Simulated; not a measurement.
# Al₄Te and its competing phases

Theory: DFT PBE, scalar-relativistic, plane waves, PAW. All cells share a 420 eV cutoff and Γ-centred k meshes spaced at most about 0.3 Å⁻¹ (about 0.25 or finer for metals, 2π included). No spin polarisation.

Formation energies are uncorrected and refer to the elements' standard structures at the same level.

All energies are static (0 K, no zero-point motion). Weakly bound directions are ill-defined at this level, which has no dispersion term (Al2Te3 P2_1/c). These runs have no spin–orbit coupling, which can matter for Te. The reference form of Te is held partly by dispersion forces, which this level lacks.

The competitors are the elements and 5 reference phases of this chemical system (from databases or known types: Al2Te, Al2Te3, Al2Te5, Al7Te10, AlTe), relaxed at the same level; other known phases may be missing.

The candidate was reached from: ordered superstructure of sc with vacancies.

```cif
data_structure
_symmetry_space_group_name_H-M 'P4/mmm'
_symmetry_Int_Tables_number 123
_cell_length_a 3.4347
_cell_length_b 3.4347
_cell_length_c 9.1816
_cell_angle_alpha 90.000
_cell_angle_beta 90.000
_cell_angle_gamma 90.000
_cell_volume 108.32
loop_
_atom_site_label
_atom_site_type_symbol
_atom_site_symmetry_multiplicity
_atom_site_Wyckoff_symbol
_atom_site_fract_x
_atom_site_fract_y
_atom_site_fract_z
_atom_site_occupancy
Al1 Al 2 g 0.00000 0.00000 0.35658 1
Al2 Al 2 h 0.50000 0.50000 0.19984 1
Te1 Te 1 a 0.00000 0.00000 0.00000 1
```

**Question.** Where does it stand against these competitors?

**Answer.** Not stable. Its formation energy is 0.258 eV/atom. The lowest competing mixture at this composition is this:

```tsv
phase	space group	source	share of atoms	ΔE_f (eV/atom)
Al	-	element	0.6667	0.000
Al2Te3	P2_1/c (No. 14)	Materials Project	0.3333	-0.456
```

The mixture lies at -0.152 eV/atom, and the candidate lies 0.41 eV/atom above it. The candidate matches no cell in the subsets of the Crystallography Open Database and the Materials Project at hand. The margin is far too high for a likely synthesis.
